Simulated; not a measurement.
RaAu (CrB-type structure)

The computed numbers are results of PBE, scalar-relativistic (no spin polarisation) in a plane-wave PAW code at 600 eV, 8×8×8 k-mesh, Gaussian smearing of 0.05 eV; PAW files: the program's generated set soft_2.

```
Ra Au
1.0
     2.31202   -6.33596    0.00000
     2.31202    6.33596    0.00000
     0.00000    0.00000    5.06943
Ra Au
2 2
Direct
  0.86551 0.13449 0.25000
  0.13449 0.86551 0.75000
  0.58115 0.41885 0.25000
  0.41885 0.58115 0.75000
```

The structure was built from a prototype; whether the compound forms in it isn't claimed.

At this volume the pressure is -0.12 GPa; it isn't quite the equilibrium of this level of theory.

Path: Γ–Y–C0 | Σ0–Γ–Z–A0 | E0–T–Y | Γ–S–R–Z–T, with Γ = (0.000, 0.000, 0.000), Y = (-0.500, 0.500, 0.000), C0 = (-0.283, 0.717, 0.000), Σ0 = (0.283, 0.283, 0.000), Z = (0.000, 0.000, 0.500), A0 = (0.283, 0.283, 0.500), E0 = (-0.283, 0.717, 0.500), T = (-0.500, 0.500, 0.500), S = (0.000, 0.500, 0.000), R = (0.000, 0.500, 0.500) in reciprocal vectors of the calculation's cell.

Question: Is it a metal or an insulator, and if it has a gap, where are the band edges on this path?

Answer: A metal: bands cross the Fermi level.

Bands as a text map, energy in eV from the Fermi level (dashes), each leg drawn with the same width:
```
  2.57 |******* *************           *    *******    *               
  2.25 |****    *************          * *  ***  ***     *              
  1.93 |** *   ***      ******            ***    ********            ***
  1.61 |****          * ***** *    *******  *  * ***     ****       **  
  1.29 | ********           ***********      ****    *    ** *******    
  0.96 |*   * ** ***** ****** * *              * ****    * ** ***       
  0.64 | ** ******       *    *  **            ** * ***** *             
  0.32 |   *    ***   **    *   *  *          *       **** *****        
  0.00 |----------****---------*----**-------**----*-*---**-----****----
 -0.32 |         * **** *    **       *     *         * * *             
 -0.64 |                               *            *  * *          *   
 -0.96 |          *    *                *  * *       ****            *  
 -1.29 |           **                    ***                          **
 -1.61 |             **                                                 
 -1.93 |          *** *                     *                           
 -2.25 |         *     *     *              *        ****               
 -2.57 |        *       *   * *            * *     **    *              
 -2.89 |****   *         ***       ********   *  **       ****       ***
 -3.21 |    ***                ****        *   **        ***  *******   
 -3.54 |***********************             *************               
 -3.86 |****************************************************************
 -4.18 |****   ********************************  ***********************
 -4.50 |****************************************************************
 -4.82 |       ***     *   ****  ******      **      *    *****         
 -5.14 |   ****              *                 **   *                   
 -5.46 |  *             *   *                      *                    
 -5.79 |**               ***                     **                     
 -6.11 |                                                                
        Γ    Y     CΣ     Γ    Z    AE    T     YΓ     S    R    Z     T
```

Scalar-relativistic only: spin–orbit splittings of the heavy atoms' levels are missing.

The PBE single point behind this (4 atoms in its input) took 3.7 min of wall time on 2 threads (processor not recorded). The program was a development build.
